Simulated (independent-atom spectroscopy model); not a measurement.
**Simulated characterisation of Sr₄Al₆WO₁₆**

Density 3.674 g/cm³ (from a DFT-relaxed cell); formula mass 952 g/mol; mass fractions Sr 36.8 %, Al 17.0 %, W 19.3 %, O 26.9 %.

**Electron mean free paths.** Calculated: TPP-2M for λ, Dirac partial waves of free atoms for elastic scattering, and the effective attenuation length L = λ(1 − 0.738 ω), ω being the single-scattering albedo. The TPP-2M gap parameter is set to 0, which shortens the paths if the solid is an insulator. Both formulas are extrapolated above 2 keV.

TPP-2M valence count per formula unit: 128; free-electron plasmon energy 20.2 eV.

| energy (eV) | inelastic λ (nm) | elastic (nm) | transport (nm) | albedo | attenuation length (nm) |
| --- | --- | --- | --- | --- | --- |
| 100 | 0.518 | 0.325 | 0.890 | 0.368 | 0.377 |
| 200 | 0.708 | 0.504 | 1.72 | 0.292 | 0.555 |
| 302 | 0.906 | 0.652 | 2.61 | 0.258 | 0.734 |
| 1000 | 2.13 | 1.39 | 10.5 | 0.169 | 1.86 |
| 1400 | 2.77 | 1.75 | 16.5 | 0.144 | 2.47 |
| 1840 | 3.44 | 2.12 | 24.0 | 0.125 | 3.12 |
| 5000 | 7.80 | 4.40 | 104 | 0.070 | 7.40 |
| 10000 | 14.0 | 7.49 | 306 | 0.044 | 13.6 |

**Photoelectron survey.** Simulated survey. Each area is atoms × Dirac-Hartree-Slater cross section × dipole angular factor (unpolarised light) × TPP-2M mean free path, with flat transmission and tabulated elemental binding energies, so there are no chemical shifts. The TPP-2M gap parameter is set to 0, which shortens the paths if the solid is an insulator. Listed are full shells bound by more than 14 eV, with kinetic energy above 150 eV and area above 1 % of the strongest (a doublet is listed only if both partners pass the cuts on binding and kinetic energy, and then whole if its stronger partner passes 1 %); Auger lines and the 2s levels of N, O and F are left out, and shallow levels are bands in real solids.

Conditions: photon energy 1486.7 eV, 60° between source and analyser.

| binding energy (eV) | assignment | relative intensity |
| --- | --- | --- |
| 20.1 | Sr 4p3/2 | 6.0 |
| 21.6 | Sr 4p1/2 | 3.1 |
| 31.4 | W 4f7/2 | 15.3 |
| 33.6 | W 4f5/2 | 12.0 |
| 36.8 | W 5p3/2 | 2.4 |
| 38.9 | Sr 4s | 3.4 |
| 45.3 | W 5p1/2 | 1.1 |
| 72.6 | Al 2p | 8.7 |
| 75.6 | W 5s | 1.1 |
| 117.8 | Al 2s | 12.8 |
| 134.2 | Sr 3d5/2 | 31.7 |
| 136.0 | Sr 3d3/2 | 21.8 |
| 243.5 | W 4d5/2 | 24.3 |
| 255.9 | W 4d3/2 | 16.6 |
| 270.0 | Sr 3p3/2 | 44.4 |
| 280.3 | Sr 3p1/2 | 22.7 |
| 358.7 | Sr 3s | 18.5 |
| 423.6 | W 4p3/2 | 11.8 |
| 490.4 | W 4p1/2 | 4.6 |
| 532.0 | O 1s | 100.0 |
| 594.1 | W 4s | 3.7 |

**X-ray fluorescence.** Calculated with the Sherman equation for a thick sample under monochromatic light: primary fluorescence only, ideal detector. Only a fixed set of main lines is modelled (Kα, Kβ; from Sc Lℓ, Lη, Lα, Lβ1-4,6,15, Lγ1-3; from Gd Mα and Mβ, which are rough), and Siegbahn partners within 80 eV are merged at their weighted mean. Lines under 1 keV or 0.3 % are left out.

Conditions: 17.479 keV photons, incidence 60°, take-off 40° from the surface.

```tsv
energy (keV)	assignment	relative intensity	depth (μm)
8.391	W Lα1,2	6.8	15
9.525	W Lβ4	0.71	19
9.672	W Lβ1	5.8	19
9.819	W Lβ3	0.93	20
9.960	W Lβ2,15	1.6	20
11.285	W Lγ1	1.0	19
11.646	W Lγ2,3	0.37	17
14.142	Sr Kα1,2	100.0	22
15.832	Sr Kβ1,3	18.2	25
16.085	Sr Kβ2	2.4	25
```

The depth is the 1/e sampling depth of each line in this geometry.

**Core-loss edges.** Simulated for a thin specimen: atoms × partial cross section (first Born approximation, Dirac-Hartree-Slater continuum), single scattering, no white lines or giant resonances. Listed are K, p, d and f edges from 35 to 3200 eV; where a pair is split by more than 0.35 of the window only the lower edge is given, and overlap of windows is ignored.

Conditions: 100 keV beam, collection semi-angle 10 mrad, window 200 eV.

| edge (eV) | assignment | relative intensity | cross section (b) |
| --- | --- | --- | --- |
| 37 | W O2,3 | 15.1 | 167000 |
| 72 | Al L2,3 | 100.0 | 185000 |
| 134 | Sr M4,5 | 39.7 | 110000 |
| 244 | W N4,5 | 0.61 | 6800 |
| 270 | Sr M2,3 | 3.3 | 9180 |
| 424 | W N2,3 | 0.19 | 2100 |
| 532 | O K | 3.1 | 2120 |
| 1559 | Al K | 0.062 | 115 |
| 1809 | W M4,5 | 0.039 | 429 |
| 1940 | Sr L2,3 | 0.064 | 177 |
